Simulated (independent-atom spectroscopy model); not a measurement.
Line intensities are computed for a thin foil, without absorption or detector efficiency. Only a fixed set of main lines is modelled (Kα, Kβ; from Sc Lℓ, Lη, Lα, Lβ1-4,6,15, Lγ1-3; from Gd Mα and Mβ, which are rough), and Siegbahn partners within 80 eV are merged at their weighted mean. Lines under 0.5 % are left out. Conditions: 200 keV beam, spectrum up to 40 keV.

Question: Which composition gives this spectrum?

```
energy (keV)  relative intensity
       0.277                75.2
       0.615                 3.8
       0.628                 1.0
       0.704                36.0
       0.718                10.3
       0.792                 2.0
       1.686                 3.9
       1.762                 1.5
       1.922               100.0
       1.996                42.6
       2.035                0.61
       2.068                 6.3
       2.078                0.51
       2.347                0.87
       6.400                49.0
       7.058                 6.6
      14.933                55.7
      16.734                 9.0
      17.013                 1.2
```

In this model the signal per atom, relative to the largest, is 0.376 for the peak at 0.277, 0.980 for the peak at 6.400, 1.00 for the peak at 1.922.

A. Y₂FeC₄
B. Y₂Fe₁₇C₃
C. Y₂Fe₁₇C₂
D. Y₂Fe₁₇C

Answer: A. Assignments: 0.277 C Kα1,2, 0.615 Fe Lℓ, 0.628 Fe Lη, 0.704 Fe Lα1,2, 0.718 Fe Lβ1, 0.792 Fe Lβ3,4, 1.686 Y Lℓ, 1.762 Y Lη, 1.922 Y Lα1,2, 1.996 Y Lβ1, 2.035 Y Lβ6, 2.068 Y Lβ3,4, 2.078 Y Lβ2,15, 2.347 Y Lγ2,3, 6.400 Fe Kα1,2, 7.058 Fe Kβ1,3, 14.933 Y Kα1,2, 16.734 Y Kβ1,3, 17.013 Y Kβ2. Intensity over signal per atom gives C 75.2/0.376 ≈ 200, Fe 49.0/0.980 ≈ 50, Y 100.0/1.00 ≈ 100, in the ratio 4 : 1 : 2.
